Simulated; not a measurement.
## Is this Ti₄Ge stable against decomposition?

Method: DFT PBE, scalar-relativistic, plane waves, PAW. All cells share a 420 eV cutoff and Γ-centred k meshes spaced at most about 0.3 Å⁻¹ (about 0.25 or finer for metals, 2π included). No spin polarisation.

Energies over the elements count from the elements' standard structures at the same level, with no fitted energy shifts.

Temperature and zero-point effects are left out.

The competitors are the elements and 5 reference phases of this chemical system (from databases or known types: Ti5Ge3, Ti5Ge4, Ti6Ge5, TiGe, TiGe2), relaxed at the same level; other known phases may be missing.

The candidate was reached from: close-packed layers stacked ABCBC.

```cif
data_structure
_symmetry_space_group_name_H-M 'P-3m1'
_symmetry_Int_Tables_number 164
_cell_length_a 2.9712
_cell_length_b 2.9712
_cell_length_c 11.2202
_cell_angle_alpha 90.000
_cell_angle_beta 90.000
_cell_angle_gamma 120.000
_cell_volume 85.78
loop_
_atom_site_label
_atom_site_type_symbol
_atom_site_symmetry_multiplicity
_atom_site_Wyckoff_symbol
_atom_site_fract_x
_atom_site_fract_y
_atom_site_fract_z
_atom_site_occupancy
Ti1 Ti 2 d 0.33333 0.66667 0.19465 1
Ti2 Ti 2 d 0.66667 0.33333 0.39435 1
Ge1 Ge 1 a 0.00000 0.00000 0.00000 1
```

Q: Is it stable, and against what?

A: Not stable. Its formation energy is -0.129 eV/atom. The lowest competing mixture at this composition is this:

```json
{"phase": "Ti", "space group": "-", "source": "element", "share of atoms": "0.4667", "ΔE_f (eV/atom)": "-0.0055"}
{"phase": "Ti5Ge3", "space group": "P6_3/mcm (No. 193)", "source": "Materials Project", "share of atoms": "0.5333", "ΔE_f (eV/atom)": "-0.701"}
```

The lowest database cell of Ti (-0.0055) lies slightly below the reference, hence the non-zero entry.

The mixture lies at -0.376 eV/atom, and the candidate lies 0.25 eV/atom above it. The candidate matches no cell in the subsets of the Crystallography Open Database and the Materials Project at hand. A phase this far over the hull is unlikely to be made.
